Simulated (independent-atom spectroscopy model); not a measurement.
Model calculation of the refractive index n = 1 − δ + i β from Henke atomic scattering factors, independent atoms; the tables cover 30 eV to 30 keV.

The intended calculation: K₃Mg₂Cl₇, density 2.212 g/cm³, photon energy 2984.3 eV.

Question: The run returned δ = 4.443e-02 and β = 7.674e-03. What was wrong with the input?

Answer: The density was typed in kg/m³, 1000 times too large, and δ and β scale with it. The sound input gives δ = 4.443e-05 and β = 7.674e-06. The typed input was:

```yaml
formula: K3Mg2Cl7
density: 2212   # g/cm3
photon_energy: 2984.3   # eV
```
